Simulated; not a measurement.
An unnamed-code run. Input:

Unnamed-code input:
```yaml
crystal:
  lattice:
    - [3.6098256353, 0.0, 0.0]
    - [-1.8049128176, 3.1262007034, 0.0]
    - [0.0, 0.0, 6.5539956471]
  atoms:
    - { symbol: Ti, position: [0.3333333333, 0.6666666667, 0.033582098] }
    - { symbol: Te, position: [0.0, 0.0, 0.7489687762] }
    - { symbol: S, position: [0.6666666667, 0.3333333333, 0.2174491259] }
kpoints:
  mp_grid: { grid: [13, 13, 6] }
  band_path:
    path:
      - [[0.0, 0.0, 0.0], [0.5, 0.0, 0.0], [0.3333333333, 0.3333333333, 0.0], [0.0, 0.0, 0.0], [0.0, 0.0, 0.5], [0.5, 0.0, 0.5], [0.3333333333, 0.3333333333, 0.5], [0.0, 0.0, 0.5]]  # Γ-M-K-Γ-A-L-H-A
      - [[0.5, 0.0, 0.5], [0.5, 0.0, 0.0]]  # L-M
      - [[0.3333333333, 0.3333333333, 0.5], [0.3333333333, 0.3333333333, 0.0]]  # H-K
    npoints: 12
hamiltonian:
  xc: r2scan
  pseudopotentials: { kind: paw }
scf:
  n_extra_bands: 8
  convergence: { dr2_threshold: 0.0000000001 }
  occupations: { method: gaussian, width: 0.05 }
checkpoint: { write: metal.run }
output:
  forces: true
  stress: true
  eigenvalues: true
  cutoff_correction: 700 eV
  dos:
    e_range: [-15.0, 12.0]
    de: 0.05
    nscf_kmesh: { grid: [20, 20, 10] }
    projected: { site_lists: { cell: [S, Te, Ti] } }
```

Output (shortened):

```
Pseudopotentials: kind: paw
Pseudopotential: Ti, paw, valence charge 12
Pseudopotential: Te, paw, valence charge 16
Pseudopotential: S, paw, valence charge 6
Functional definition: r2SCAN
Crystal: 3 atoms, lattice volume = 73.962 Å³
Basis set: ecut = 500 eV, 1907 PW (Γ), exchange–correlation on 108×108×192 points (64 copies of the dense FFT grid, shifted against one another)
Bands: 25, of which v1, the nominal top of the filled ones, is band 17 counted from 1 (16 counted from 0)
Symmetry: 6 space group operations
Space group: P3m1 (ITA 156), of the structure as read, at distance tolerance 4.2e-5 Å
k-points: 112 of 1014 (time reversal used)
PAW frozen core: Ti, regenerated for the run's functional
PAW frozen core: Te, regenerated for the run's functional
PAW frozen core: S, regenerated for the run's functional
Initial wavefunctions: pseudopotential atomic-orbital guess
Eigensolver: davidson
Functional: x = r2scan, c = r2scan; τ floored in thin density (d = 2e-4 eV/Å³)
SCF iter   1: F=—  HF=-10408.561742 eV  |F-HF|=—  |Δ(HF+E_count)|=         —  Δρ=1.78e-2  dr2=4.68e-1  dr2_τ=2.73e-2  ethr=1.77e-3  ⟨swp⟩=6.0  Hψ=14170  notcnv=0  defer=30
all-band conjugate gradients solve this SCF's bands
preconditioner: auto → LDOS
SCF iter   2: F=—  HF=-10409.090364 eV  |F-HF|=—  |Δ(HF+E_count)|=   5.29e-1  Δρ=5.23e-2  dr2=5.08e0  dr2_τ=1.17e-1  ethr=1.38e-3  ⟨swp⟩=3.7  Hψ=6342  notcnv=0  defer=328  recentre
SCF iter   3: F=—  HF=-10408.572179 eV  |F-HF|=—  |Δ(HF+E_count)|=   5.18e-1  Δρ=6.42e-3  dr2=6.93e-2  dr2_τ=3.50e-4  ethr=1.38e-3  ⟨swp⟩=3.3  Hψ=4892  notcnv=0  defer=330
SCF iter   4: F=—  HF=-10408.566246 eV  |F-HF|=—  |Δ(HF+E_count)|=   5.93e-3  Δρ=8.47e-4  dr2=3.25e-4  dr2_τ=3.03e-5  ethr=2.04e-4  ⟨swp⟩=2.0  Hψ=4169  notcnv=0  defer=330
SCF iter   5: F=—  HF=-10408.566427 eV  |F-HF|=—  |Δ(HF+E_count)|=   1.81e-4  Δρ=4.21e-4  dr2=2.12e-4  dr2_τ=5.43e-6  ethr=9.56e-7  ⟨swp⟩=2.7  Hψ=4611  notcnv=0  defer=330
SCF iter   6: F=—  HF=-10408.566399 eV  |F-HF|=—  |Δ(HF+E_count)|=   2.79e-5  Δρ=7.74e-5  dr2=3.11e-6  dr2_τ=1.96e-7  ethr=6.22e-7  ⟨swp⟩=2.5  Hψ=3091  notcnv=0  defer=330
SCF iter   7: F=—  HF=-10408.566398 eV  |F-HF|=—  |Δ(HF+E_count)|=   9.22e-7  Δρ=2.10e-5  dr2=4.22e-7  dr2_τ=1.95e-8  ethr=9.14e-9  ⟨swp⟩=2.3  Hψ=3826  notcnv=0  defer=330
SCF iter   8: F=—  HF=-10408.566398 eV  |F-HF|=—  |Δ(HF+E_count)|=   7.75e-8  Δρ=7.76e-6  dr2=5.17e-8  dr2_τ=1.97e-9  ethr=1.24e-9  ⟨swp⟩=1.1  Hψ=2482  notcnv=0  defer=330
SCF iter  10: F=-10408.566398 eV  HF=-10408.566398 eV  |F-HF|=3.82e-11  |Δ(HF+E_count)|=  6.28e-10  Δρ=2.46e-7  dr2=3.71e-11  dr2_τ=1.81e-12  ethr=1.00e-12  ⟨swp⟩=9.4  Hψ=14576  notcnv=0
SCF 1 converged in 10 iterations: F = -10408.566398 eV  dr2 = 3.71e-11
NSCF: frozen V_eff on 111 k-points
NSCF: frozen V_eff on 396 k-points
SCF converged after 10 iterations
Free energy (F): -10408.566398 eV
Harris-Foulkes:  -10408.566398 eV  (|F-HF|=3.82e-11)
Internal energy: -10408.565569 eV  (E = F + TS)
E sigma→0 (E₀):  -10408.565984 eV
Entropy (-TS):   -0.000829 eV (-0.276 meV/atom)
Estimated correction to a cutoff of 700 eV: -0.003672 eV
Fermi energy:    8.577952 eV
--- Per-component energies (eV) ---
  E_band       = -507.705009
  E_kinetic    = 559.127660
  E_local      = -2982.659815  (includes V_loc(G=0)·N_el)
  E_nonlocal   = -275.487543
  E_hartree    = 1543.241357
  E_xc         = -300.623155
  E_vxc        = -339.883602  (∫ρ·V_xc dr)
  E_paw        = -6352.119665  (= ΣΔE_a)
  E_vpaw       = -575.656188  (= ΣTr[D̂ρ^β])
  E_aug_tail   = 0.000057  (compensation charges beyond the density's cutoff)
  E_vtau       = 20.371695  (kinetic-family band-sum trace: ∫τ·v_τ [+ j·A + Jᵃ·Aᵃ] dr)
  E_ewald      = -2599.966095
  E_core_change = -0.078368  (= ΣΔE_core)
  E_smearing   = -0.000829  (= −TS)
  E_closure    = 0.000000  (closes the sum)
  Σ components = -10408.566398   (vs F -10408.566398, Δ=0.00e0)
  [band-id]    e_kinetic+e_local+e_nonlocal+2·e_hartree+e_vxc+e_vpaw+e_augmentation_tail+e_vtau = -507.705023   (vs E_band -507.705009, Δ=-1.46e-5)
--- Forces (eV/Å), atoms counted from 1 ---
  atom   1  Ti     0.00000000     0.00000000    -0.00125615
  atom   2  Te     0.00000000     0.00000000     0.00020376
  atom   3  S      0.00000000     0.00000000     0.00103340
  max |Σ_I F_I| component: 1.90e-5 eV/Å
--- Stress (GPa, compression-positive) ---
        0.001106       0.000000       0.000000
        0.000000       0.001106       0.000000
        0.000000       0.000000       0.006998
  P = ⅓ Tr σ = 0.0031 GPa (0.031 kbar)
  The stress holds the Pulay correction. Without it, at fixed plane waves, as pw.x and ABINIT print it: P = -0.0307 GPa
  The stress includes an estimate of the error left by incomplete SCF convergence (largest component 0.0000 GPa).
--- Band table (eV; the first three rows and the last of 112) ---
  k-point 0: bands = ["-51.7965", "-29.0104", "-29.0104", "-28.9455", "-28.9455", "-28.9224", "-26.9714", "-26.9714", "-26.9394", "-5.8210", "-3.8017", "3.0060", "5.0178", "5.0178", "7.2483", "8.7186", "8.7186", "9.3144", "9.3144", "9.6584", "11.9089", "11.9089", "13.5206", "15.4811", "17.2706"]
  k-point 1: bands = ["-51.7965", "-29.0104", "-29.0104", "-28.9455", "-28.9455", "-28.9224", "-26.9714", "-26.9714", "-26.9393", "-5.8013", "-3.8482", "3.1924", "5.0202", "5.0202", "6.8927", "8.7163", "8.7163", "9.2940", "9.2940", "9.7267", "11.9472", "11.9472", "13.7091", "15.6978", "17.2619"]
  k-point 2: bands = ["-51.7965", "-29.0104", "-29.0104", "-28.9455", "-28.9455", "-28.9224", "-26.9714", "-26.9714", "-26.9393", "-5.7598", "-3.9421", "3.6630", "5.0250", "5.0250", "6.1485", "8.7114", "8.7114", "9.2547", "9.2547", "9.8180", "12.0236", "12.0236", "14.0467", "16.2249", "17.2407"]
  k-point 111: bands = ["-51.7901", "-29.0035", "-28.9982", "-28.9529", "-28.9509", "-28.9132", "-27.0305", "-27.0178", "-26.9138", "-4.8225", "-2.1803", "3.5649", "3.8338", "4.2035", "5.0335", "5.9579", "6.1227", "9.2938", "9.4509", "9.6447", "10.8304", "11.9659", "14.7945", "15.1731", "15.5305"]
  band table: 25 of 25 bands, residual norms ≤ 1.0e-3 eV
```

Cost: very roughly 110 core-seconds on shared cores.

The workflow started from a Materials Project entry (that database holds measured and hypothetical structures alike); the Crystallography Open Database copy checked does not list it. Its standing as an ambient phase is unchecked. Symmetry was held in the r²SCAN relaxation; whether a distortion lowers the energy is not shown. The run is not spin-polarised. A crystal of weakly bound layers computed without a dispersion correction: the cell and the soft elastic constants depend strongly on that. Spin–orbit coupling is left out wherever it is not named.

Potentials: the later of the program's two PAW sets.

The unnamed code is a plane-wave DFT program.
